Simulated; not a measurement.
LiNbO3 in space group R3c (No. 161; Li on 6a, Nb on 6a, O on 18b) at seven volumes, LDA in a plane-wave PAW code, shape and atoms relaxed at each. One row is withheld.

```csv
V (Å³/atom),P (GPa),gap on the k-mesh (eV)
9.233,14.59,3.65
9.537,9.00,3.62
9.842,4.14,3.58
10.146,0.00,3.51
10.451,-3.48,3.44
10.755,-6.27,3.41
11.059,?,?
```

Question: Fit the shown pressures and predict the withheld one.

Answer: Third-order Birch–Murnaghan: P = (3/2)B₀(x^(7/2) − x^(5/2))[1 + (3/4)(B′ − 4)(x − 1)] with x = (V₀/V)^(2/3). Least squares on the six rows gives V₀ = 10.150 Å³/atom, B₀ = 124.6 GPa, B′ = 4.55. At V = 11.059, x = 0.9444 and P = -8.80 GPa. The run itself gave -8.36 GPa.

Question: Do the same for the gap.

Answer: A parabola in y = ln(V/V₀) gives E_g = 3.51 + (-1.8)y + (-3)y² eV; at y = 0.0858 that is 3.33 eV. The run gave 3.37 eV.

The LDA relaxation kept the symmetry of its start. The run is not spin-polarised. Spin–orbit coupling is left out wherever it is not named.

Potentials: the later of the program's two PAW sets.
